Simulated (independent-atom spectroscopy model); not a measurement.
**X-ray reflectivity of WS₂ / CuO / Rh / GaN**

Calculated: specular X-ray reflectivity by Parratt recursion with Névot-Croce roughness and Henke factors; no beam divergence or background; θ is the grazing angle of incidence, not 2θ. Photon energy 17479.3 eV; layers from the top.

```
layer  density (g/cm³)  thickness (nm)  roughness of its top (nm)
  WS₂             6.87            6.75                       0.79
  CuO             5.83            13.2                        0.7
   Rh            11.67            23.7                       0.61
  GaN             6.15       substrate                       0.49
```

```
θ (°)  log₁₀ R
 0.06    -0.02
 0.07    -0.03
 0.08    -0.03
 0.09    -0.04
  0.1    -0.05
 0.11    -0.05
 0.12    -0.06
 0.13    -0.08
 0.14    -0.10
 0.15    -0.13
 0.16    -0.21
 0.17    -0.57
 0.18    -0.53
 0.19    -0.20
  0.2    -0.24
 0.21    -0.47
 0.22    -1.25
 0.23    -2.50
 0.24    -1.10
 0.25    -0.90
 0.26    -1.29
 0.27    -1.99
 0.28    -1.63
 0.29    -1.81
  0.3    -2.38
 0.31    -2.01
 0.32    -1.96
 0.33    -2.43
 0.34    -2.44
 0.35    -2.00
 0.36    -2.00
 0.37    -2.40
 0.38    -3.29
 0.39    -3.00
  0.4    -3.03
 0.41    -3.92
 0.42    -2.86
 0.43    -2.42
 0.44    -2.39
 0.45    -2.71
 0.46    -3.64
 0.47    -4.07
 0.48    -3.49
 0.49    -3.98
  0.5    -3.90
 0.51    -3.09
 0.52    -2.86
 0.53    -2.97
 0.54    -3.45
 0.55    -4.40
```

The reflectivity stays below one half from 0.21° on. Away from its ends the grid shows 9 minima deeper than 0.02 in log₁₀ R, and log₁₀ R is -4.4 at 0.55°.
